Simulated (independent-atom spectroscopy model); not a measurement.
Model calculation of the specular X-ray reflectivity by Parratt recursion with Névot-Croce roughness and Henke factors; no beam divergence or background; θ is the grazing angle of incidence, not 2θ. Photon energy 17479.3 eV (λ = 0.7093 Å).

**Question.** A film of NiO lies on Si (density 2.33 g/cm³, roughness 0.77 nm). What thickness, density and surface roughness give this curve?

(θ (°), log₁₀ R): (0.070, -0.01), (0.090, -0.02), (0.110, -0.03), (0.130, -0.04), (0.150, -0.09), (0.170, -0.47), (0.190, -1.33), (0.210, -1.03), (0.230, -1.62), (0.250, -2.24), (0.270, -1.72), (0.290, -1.85), (0.310, -2.52), (0.330, -2.70), (0.350, -2.29), (0.370, -2.38), (0.390, -2.90), (0.410, -3.23), (0.430, -2.82), (0.450, -2.79), (0.470, -3.13), (0.490, -3.61), (0.510, -3.33), (0.530, -3.17), (0.550, -3.35), (0.570, -3.77), (0.590, -3.80), (0.610, -3.57), (0.630, -3.60), (0.650, -3.88), (0.670, -4.13), (0.690, -3.98), (0.710, -3.90), (0.730, -4.04), (0.750, -4.30), (0.770, -4.35), (0.790, -4.23), (0.810, -4.26), (0.830, -4.44), (0.850, -4.60), (0.870, -4.56), (0.890, -4.53), (0.910, -4.62), (0.930, -4.78), (0.950, -4.84), (0.970, -4.81), (0.990, -4.84), (1.010, -4.95), (1.030, -5.06), (1.050, -5.08), (1.070, -5.09), (1.090, -5.15), (1.110, -5.25), (1.130, -5.32), (1.150, -5.34), (1.170, -5.37), (1.190, -5.45), (1.210, -5.53), (1.230, -5.57), (1.250, -5.61)

**Answer.** The curve was made with thickness 21.9 nm, density 5.78 g/cm³ and roughness 0.36 nm. In a fit the fringe spacing fixes the thickness, the fringe contrast, and the critical angle where the film's is the higher one, the density, and the decay at high angle the roughness. Three successive clear minima on this grid, from 0.77° to 0.95°, give λ/(2Δsin θ) ≈ 23 nm without a refraction correction.
